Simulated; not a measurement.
## Is this BaBr stable against decomposition?

These are results of DFT PBE, scalar-relativistic, plane waves, PAW, not measurements. Settings: cutoff 420 eV, Γ-centred meshes spaced at most about 0.3 Å⁻¹, and about 0.25 Å⁻¹ or finer for metals (2π included), Gaussian smearing. No spin polarisation.

The zero of energy is the elements' standard structures at the same level; no fitted shifts are applied. The references include crystalline Br.

These are static total energies at zero pressure. In BaBr F-43m an odd number of electrons in the primitive cell allows no gap without spin; a larger cell or a magnetic state could open one. A magnetic state wasn't ruled out in cells without spin, among them BaBr F-43m. The reference form of Br is held partly by dispersion forces, which this level lacks.

The competitors are the elements and 2 reference phases of this chemical system (from databases or known types: BaBr2, BaBr3), relaxed at the same level; other known phases may be missing.

The candidate was reached from: AlSb type (F-43m).

```
CELL_PARAMETERS angstrom
0.00000 3.76631 3.76631
3.76631 0.00000 3.76631
3.76631 3.76631 0.00000
ATOMIC_POSITIONS crystal
Ba 0.75000 0.75000 0.75000
Br 0.00000 0.00000 0.00000
```

Problem. Is it stable, and against what?

Solution. Not stable. Its formation energy is -1.413 eV/atom. The lowest competing mixture at this composition is this:

| phase | space group | source | share of atoms | ΔE_f (eV/atom) |
| --- | --- | --- | --- | --- |
| Ba | - | element | 0.2500 | -0.0014 |
| BaBr2 | Pnma (No. 62) | COD | 0.7500 | -2.246 |

The lowest database cell of Ba (-0.0014) lies slightly below the reference, hence the non-zero entry.

The mixture lies at -1.685 eV/atom, and the candidate lies 0.27 eV/atom above it. The candidate matches no cell in the subsets of the Crystallography Open Database and the Materials Project at hand. A phase this far over the hull is unlikely to be made. It has the zinc blende type.
